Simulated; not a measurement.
Relaxed TiPbO3 (cubic perovskite):

```yaml
crystal:
  lattice:
    - [3.91924, 0.00000, 0.00000]
    - [0.00000, 3.91924, 0.00000]
    - [0.00000, 0.00000, 3.91924]
  atoms:
    - { symbol: Pb, position: [0.00000, 0.00000, 0.00000] }
    - { symbol: Ti, position: [0.50000, 0.50000, 0.50000] }
    - { symbol: O, position: [0.00000, 0.50000, 0.50000] }
    - { symbol: O, position: [0.50000, 0.50000, 0.00000] }
    - { symbol: O, position: [0.50000, 0.00000, 0.50000] }
```

Method: PBEsol (plane waves to 420 eV, PAW, scalar-relativistic). k mesh 7×7×7 (Γ-centred), Fermi-Dirac smearing 0.05 eV. Spin-orbit coupling is left out, though Pb is heavy. This is a high-temperature form of TiPbO3. TiPbO3 is run without spin polarisation. TiPbO3 was relaxed with its symmetry unable to fall.

One atom of the cell was then moved (with its periodic images), all else fixed, and the forces (eV/Å) came out as:

```
atom      Fx     Fy      Fz
----  ------  -----  ------
Pb1    0.141  0.000  -0.141
Ti2    0.030  0.000  -0.030
O3    -0.758  0.000  -0.014
O4     0.014  0.000   0.758
O5     0.573  0.000  -0.573
```

Question: Which atom was moved, and by which vector (Å)?

Answer: O5, by (-0.16, 0.00, 0.16), 0.23 Å in all.

(For displaced atoms, the force is minus the slope of the energy, and its curvature is a force constant, which sets phonon frequencies.)
